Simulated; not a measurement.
Input:

Input:
```yaml
crystal:
  lattice:
    - [4.1028438569, 0.0, 0.0]
    - [0.0, 4.1028438569, 0.0]
    - [0.0, 0.0, 4.1028438569]
  atoms:
    - { symbol: Ga, position: [0.0, 0.0, 0.0] }
    - { symbol: Mo, position: [0.0, 0.5, 0.5] }
    - { symbol: Mo, position: [0.5, 0.0, 0.5] }
    - { symbol: Mo, position: [0.5, 0.5, 0.0] }
    - { symbol: N, position: [0.5, 0.5, 0.5] }
kpoints:
  mp_grid: { grid: [10, 10, 10] }
basis: { xc_grid: 2 }
hamiltonian:
  xc: pbe
  pseudopotentials: { kind: paw }
scf:
  occupations: { method: gaussian, width: 0.05 }
relax:
  f_tol: 0.01
  max_steps: 60
  cell: { stress_tol: 0.015 }
output: { eigenvalues: true }
```

Output (shortened):

```
Pseudopotential: Ga, paw, valence charge 13
Pseudopotential: Mo, paw, valence charge 14
Pseudopotential: N, paw, valence charge 5
Functional definition: PBE
Crystal: 5 atoms, lattice volume = 69.065 Å³
Basis set: ecut = 420 eV, 1357 PW (Γ), exchange–correlation on 60×60×60 points (8 copies of the dense FFT grid, shifted against one another)
Bands: 36, of which v1, the nominal top of the filled ones, is band 30 counted from 1 (29 counted from 0)
Symmetry: 48 space group operations
Space group: Pm-3m (ITA 221), of the structure as read, at distance tolerance 4.1e-5 Å
k-points: 56 of 1000
SCF iter   1: F=—  HF=-19035.915080 eV  |F-HF|=—  |Δ(HF+E_count)|=         —  Δρ=6.94e-3  dr2=3.50e-2  ethr=1.77e-3  ⟨swp⟩=5.7  Hψ=7567  notcnv=0
preconditioner: auto → Kerker (q_TF=auto, 2.665 Å⁻¹)
SCF iter   2: F=—  HF=-19035.908433 eV  |F-HF|=—  |Δ(HF+E_count)|=   6.65e-3  Δρ=3.84e-3  dr2=1.31e-2  ethr=5.83e-5  ⟨swp⟩=1.1  Hψ=2474  notcnv=0  defer=8
SCF iter   3: F=—  HF=-19035.904752 eV  |F-HF|=—  |Δ(HF+E_count)|=   3.68e-3  Δρ=8.20e-4  dr2=3.60e-4  ethr=2.19e-5  ⟨swp⟩=2.4  Hψ=3171  notcnv=0  defer=8
SCF iter   4: F=—  HF=-19035.904686 eV  |F-HF|=—  |Δ(HF+E_count)|=   6.57e-5  Δρ=4.32e-4  dr2=1.03e-4  ethr=6.00e-7  ⟨swp⟩=2.2  Hψ=2979  notcnv=0  defer=8
SCF iter   5: F=—  HF=-19035.904593 eV  |F-HF|=—  |Δ(HF+E_count)|=   9.31e-5  Δρ=1.04e-4  dr2=8.30e-6  ethr=1.72e-7  ⟨swp⟩=2.0  Hψ=2849  notcnv=0  defer=8
SCF iter   6: F=—  HF=-19035.904723 eV  |F-HF|=—  |Δ(HF+E_count)|=   1.30e-4  Δρ=3.59e-5  dr2=7.07e-7  ethr=1.38e-8  ⟨swp⟩=2.0  Hψ=3328  notcnv=0  defer=8
SCF iter   7: F=-19035.904723 eV  HF=-19035.904723 eV  |F-HF|=3.93e-9  |Δ(HF+E_count)|=   2.42e-8  Δρ=6.82e-6  dr2=2.93e-8  ethr=1.67e-10  ⟨swp⟩=7.8  Hψ=7577  notcnv=0
SCF 1 converged in 7 iterations: F = -19035.904723 eV  dr2 = 2.93e-8
relax step   1: F+E_penalty+E_count = -19035.90472308 eV  Δ(F+E_penalty+E_count) = +0.000e0 eV  max|allowed force component| = 0.0 eV/Å  Δτ_max = 0.0000 Å  P = +0.035 GPa  Ω = 69.065 Å³  (7 SCF iters, dr2 threshold 1.00e-7 eV, accepted)
Crystal: 5 atoms, lattice volume = 69.080 Å³
iter 1 solved again at ethr=2.94e-9 eV; its pass at ethr=3.10e-3 eV (dr2=1.77e-6 eV) is discarded
SCF iter   1: F=—  HF=-19035.904578 eV  |F-HF|=—  |Δ(HF+E_count)|=         —  Δρ=4.43e-5  dr2=1.54e-6  ethr=2.94e-9  ⟨swp⟩=2.1  Hψ=8784  notcnv=0
preconditioner: auto → Kerker (q_TF=auto, 2.665 Å⁻¹)
SCF iter   2: F=—  HF=-19035.904707 eV  |F-HF|=—  |Δ(HF+E_count)|=   1.29e-4  Δρ=1.32e-5  dr2=1.42e-7  ethr=2.56e-9  ⟨swp⟩=2.0  Hψ=3498  notcnv=0
SCF iter   3: F=—  HF=-19035.904707 eV  |F-HF|=—  |Δ(HF+E_count)|=   2.06e-8  Δρ=5.28e-6  dr2=1.82e-8  ethr=2.37e-10  ⟨swp⟩=2.0  Hψ=2562  notcnv=0
iter 4 did not close the SCF: its close was put off for the readings that it lacked (scf_convergence_deferred on its scf_iter line)
SCF iter   4: F=-19035.904707 eV  HF=-19035.904707 eV  |F-HF|=8.59e-10  |Δ(HF+E_count)|=   1.71e-9  Δρ=1.15e-6  dr2=6.00e-10  ethr=3.04e-11  ⟨swp⟩=2.0  Hψ=2923  notcnv=0
iter 5 did not close the SCF: its close was put off for the readings that it lacked (scf_convergence_deferred on its scf_iter line)
SCF iter   5: F=-19035.904707 eV  HF=-19035.904707 eV  |F-HF|=2.80e-10  |Δ(HF+E_count)|=  1.93e-10  Δρ=5.74e-7  dr2=1.96e-10  ethr=1.00e-12  ⟨swp⟩=2.4  Hψ=3142  notcnv=0
SCF iter   6: F=-19035.904707 eV  HF=-19035.904707 eV  |F-HF|=7.28e-12  |Δ(HF+E_count)|=  8.00e-11  Δρ=2.33e-7  dr2=3.30e-11  ethr=1.00e-12  ⟨swp⟩=2.0  Hψ=5464  notcnv=0
SCF 2 converged in 6 iterations: F = -19035.904707 eV  dr2 = 3.30e-11
relax step   2: F+E_penalty+E_count = -19035.90470740 eV  Δ(F+E_penalty+E_count) = +1.568e-5 eV  max|allowed force component| = 0.0 eV/Å  Δτ_max = 0.0000 Å  P = -0.019 GPa  Ω = 69.080 Å³  energy of the carried Pulay correction = -1.642e-5 eV  (6 SCF iters, …
Crystal: 5 atoms, lattice volume = 69.074 Å³
iter 1 solved again at ethr=7.96e-11 eV; its pass at ethr=3.10e-3 eV (dr2=4.78e-8 eV) is discarded
SCF iter   1: F=—  HF=-19035.904584 eV  |F-HF|=—  |Δ(HF+E_count)|=         —  Δρ=1.05e-5  dr2=4.92e-8  ethr=7.96e-11  ⟨swp⟩=2.0  Hψ=9101  notcnv=0
preconditioner: auto → Kerker (q_TF=auto, 2.665 Å⁻¹)
SCF iter   2: F=—  HF=-19035.904714 eV  |F-HF|=—  |Δ(HF+E_count)|=   1.30e-4  Δρ=9.07e-6  dr2=5.67e-8  ethr=7.96e-11  ⟨swp⟩=3.0  Hψ=4014  notcnv=0
SCF iter   3: F=—  HF=-19035.904714 eV  |F-HF|=—  |Δ(HF+E_count)|=   7.59e-9  Δρ=5.14e-6  dr2=1.74e-8  ethr=7.96e-11  ⟨swp⟩=2.0  Hψ=2517  notcnv=0
iter 4 did not close the SCF: its close was put off for the readings that it lacked (scf_convergence_deferred on its scf_iter line)
SCF iter   4: F=-19035.904714 eV  HF=-19035.904714 eV  |F-HF|=3.67e-10  |Δ(HF+E_count)|=   2.55e-9  Δρ=1.22e-6  dr2=7.55e-10  ethr=2.90e-11  ⟨swp⟩=2.0  Hψ=2749  notcnv=0
iter 5 did not close the SCF: its close was put off for the readings that it lacked (scf_convergence_deferred on its scf_iter line)
SCF iter   5: F=-19035.904714 eV  HF=-19035.904714 eV  |F-HF|=1.09e-11  |Δ(HF+E_count)|=  5.09e-11  Δρ=2.31e-7  dr2=2.52e-11  ethr=1.26e-12  ⟨swp⟩=2.0  Hψ=2842  notcnv=0
SCF iter   6: F=-19035.904714 eV  HF=-19035.904714 eV  |F-HF|=3.64e-12  |Δ(HF+E_count)|=    0.00e0  Δρ=9.70e-8  dr2=3.92e-12  ethr=1.00e-12  ⟨swp⟩=2.0  Hψ=5415  notcnv=0
SCF 3 converged in 6 iterations: F = -19035.904714 eV  dr2 = 3.92e-12
relax step   3: F+E_penalty+E_count = -19035.90471356 eV  Δ(F+E_penalty+E_count) = -6.152e-6 eV  max|allowed force component| = 0.0 eV/Å  Δτ_max = 0.0000 Å  P =  0.000 GPa  Ω = 69.074 Å³  energy of the carried Pulay correction = -1.059e-5 eV  (6 SCF iters, …
Crystal: 5 atoms, lattice volume = 69.074 Å³
iter 1 solved again at ethr=4.10e-8 eV; its pass at ethr=3.10e-3 eV (dr2=2.46e-5 eV) is discarded
SCF iter   1: F=—  HF=-19035.904580 eV  |F-HF|=—  |Δ(HF+E_count)|=         —  Δρ=1.00e-5  dr2=4.28e-8  ethr=4.10e-8  ⟨swp⟩=3.4  Hψ=12835  notcnv=0
preconditioner: auto → Kerker (q_TF=auto, 2.665 Å⁻¹)
SCF iter   2: F=—  HF=-19035.904714 eV  |F-HF|=—  |Δ(HF+E_count)|=   1.34e-4  Δρ=5.41e-6  dr2=1.45e-8  ethr=7.14e-11  ⟨swp⟩=3.0  Hψ=4302  notcnv=0
SCF iter   3: F=—  HF=-19035.904714 eV  |F-HF|=—  |Δ(HF+E_count)|=   1.39e-9  Δρ=3.45e-6  dr2=5.49e-9  ethr=2.41e-11  ⟨swp⟩=1.9  Hψ=2126  notcnv=0
SCF iter   4: F=—  HF=-19035.904714 eV  |F-HF|=—  |Δ(HF+E_count)|=  4.91e-10  Δρ=1.89e-6  dr2=1.51e-9  ethr=9.15e-12  ⟨swp⟩=2.0  Hψ=2378  notcnv=0
SCF iter   5: F=—  HF=-19035.904714 eV  |F-HF|=—  |Δ(HF+E_count)|=  2.18e-11  Δρ=1.48e-6  dr2=9.07e-10  ethr=2.51e-12  ⟨swp⟩=1.0  Hψ=2016  notcnv=0
SCF iter   6: F=—  HF=-19035.904714 eV  |F-HF|=—  |Δ(HF+E_count)|=  2.18e-11  Δρ=7.05e-7  dr2=2.23e-10  ethr=1.51e-12  ⟨swp⟩=2.0  Hψ=2509  notcnv=0
SCF iter   7: F=—  HF=-19035.904714 eV  |F-HF|=—  |Δ(HF+E_count)|=  7.28e-12  Δρ=9.75e-7  dr2=4.17e-10  ethr=1.00e-12  ⟨swp⟩=1.0  Hψ=2016  notcnv=0
SCF iter   8: F=—  HF=-19035.904714 eV  |F-HF|=—  |Δ(HF+E_count)|=  1.09e-11  Δρ=9.01e-7  dr2=3.49e-10  ethr=1.00e-12  ⟨swp⟩=1.0  Hψ=2016  notcnv=0
SCF iter  10: F=-19035.904714 eV  HF=-19035.904714 eV  |F-HF|=7.28e-12  |Δ(HF+E_count)|=  7.28e-12  Δρ=3.94e-8  dr2=1.48e-12  ethr=1.00e-12  ⟨swp⟩=4.5  Hψ=8668  notcnv=0
SCF 4 converged in 10 iterations: F = -19035.904714 eV  dr2 = 1.48e-12
relax step   4: F+E_penalty+E_count = -19035.90471356 eV  Δ(F+E_penalty+E_count) = +0.000e0 eV  max|allowed force component| = 0.0 eV/Å  Δτ_max = 0.0000 Å  P = +0.000 GPa  Ω = 69.074 Å³  stress off target by 2.11e-4 GPa  SCF on the basis re-selected at this …
basis re-selected at this cell: Δ(F+E_penalty+E_count) = +0.000e0 eV, ΔP = +0.000 GPa vs the last step
the relaxation is at rest under the 48 symmetry operations that the run kept from its start: a minimum is not shown …
SCF converged after 10 iterations
Free energy (F): -19035.904714 eV
Harris-Foulkes:  -19035.904714 eV  (|F-HF|=7.28e-12)
Internal energy: -19035.898083 eV  (E = F + TS)
E sigma→0 (E₀):  -19035.901398 eV
Entropy (-TS):   -0.006630 eV (-1.326 meV/atom)
Fermi energy:    18.242315 eV
--- Per-component energies (eV) ---
  E_band       = -178.051438
  E_kinetic    = 1575.546152
  E_local      = -4321.950298  (includes V_loc(G=0)·N_el)
  E_nonlocal   = 899.803831
  E_hartree    = 1677.350921
  E_xc         = -680.198467
  E_vxc        = -822.461116  (∫ρ·V_xc dr)
  E_paw        = -11721.113468  (= ΣΔE_a)
  E_vpaw       = -863.692024  (= ΣTr[D̂ρ^β])
  E_aug_tail   = 0.000176  (compensation charges beyond the density's cutoff)
  E_ewald      = -6465.336931
  E_smearing   = -0.006630  (= −TS)
  E_closure    = 0.000000  (closes the sum)
  Σ components = -19035.904714   (vs F -19035.904714, Δ=0.00e0)
  [band-id]    e_kinetic+e_local+e_nonlocal+2·e_hartree+e_vxc+e_vpaw+e_augmentation_tail = -178.051435   (vs E_band -178.051438, Δ=3.04e-6)
--- Forces (eV/Å), atoms counted from 1 ---
  atom   1  Ga     0.00000000     0.00000000     0.00000000
  atom   2  Mo     0.00000000     0.00000000     0.00000000
  atom   3  Mo     0.00000000     0.00000000     0.00000000
  atom   4  Mo     0.00000000     0.00000000     0.00000000
  atom   5  N      0.00000000     0.00000000     0.00000000
  max |Σ_I F_I| component: 0.0 eV/Å
--- Stress (GPa, compression-positive) ---
        0.000211       0.000000       0.000000
        0.000000       0.000211       0.000000
        0.000000       0.000000       0.000211
  P = ⅓ Tr σ = 0.0002 GPa (0.002 kbar)
--- Band table (eV; the first three rows and the last of 56) ---
  k-point 0: bands = ["-43.0560", "-42.8754", "-42.8754", "-17.5534", "-17.5534", "-17.5534", "-16.9204", "-16.9204", "-16.9204", "-16.7737", "-16.7737", "-16.7737", "0.5042", "3.6100", "3.6100", "3.6115", "3.6115", "3.6115", "9.3747", "13.9861", "13.9861", …
  k-point 1: bands = ["-43.0521", "-42.8793", "-42.8754", "-17.5443", "-17.5443", "-17.5400", "-16.9237", "-16.9237", "-16.9218", "-16.7944", "-16.7804", "-16.7804", "0.5813", "3.6116", "3.6118", "3.6131", "3.6133", "3.6133", "9.4673", "13.5811", "13.7359", …
  k-point 2: bands = ["-43.0410", "-42.8906", "-42.8753", "-17.5189", "-17.5189", "-17.5012", "-16.9347", "-16.9347", "-16.9253", "-16.8525", "-16.7968", "-16.7968", "0.7918", "3.6127", "3.6157", "3.6181", "3.6181", "3.6213", "9.7324", "12.6945", "13.4365", …
  k-point 55: bands = ["-42.9345", "-42.9345", "-42.9345", "-18.1308", "-17.2980", "-17.2980", "-17.2980", "-16.8999", "-16.8999", "-16.6857", "-16.6857", "-16.6857", "3.3545", "3.6043", "3.6043", "3.6043", "3.6541", "3.6541", "9.6667", "9.6667", "9.6667", …
--- Relaxed structure (3 steps of the walk, 3 accepted, 1 SCFs on fresh bases) ---
  F+E_penalty+E_count = -19035.90471356 eV   max|allowed force component| = 0.0 eV/Å   (the final SCF, on the basis selected at the relaxed cell)
  cell:  # Å, volume = 69.0743 Å³
    - [4.103037762822837, 0.0, 0.0]
    - [0.0, 4.103037762822837, 0.0]
    - [0.0, 0.0, 4.103037762822837]
  atoms:
    - { symbol: Ga, position: [0.0, 0.0, 0.0] }
    - { symbol: Mo, position: [0.0, 0.5, 0.5] }
    - { symbol: Mo, position: [0.5, 0.0, 0.5] }
    - { symbol: Mo, position: [0.5, 0.5, -7.640192312484278e-40] }
    - { symbol: N, position: [0.5, 0.5, 0.5] }
```

Cost: about 21 core-seconds (a rough figure) on shared cores.

The start of the workflow was typed in or built on a structure type; neither database checked (COD, Materials Project) lists it. Whether it is the stable phase at ambient conditions was not checked. The cell was relaxed with PBE under the symmetry of its start; whether a distortion lowers the energy is not shown. No spin polarisation was allowed. Spin–orbit coupling is left out wherever it is not named.

Potentials: the later of the program's two PAW sets.

The program is a plane-wave DFT code.
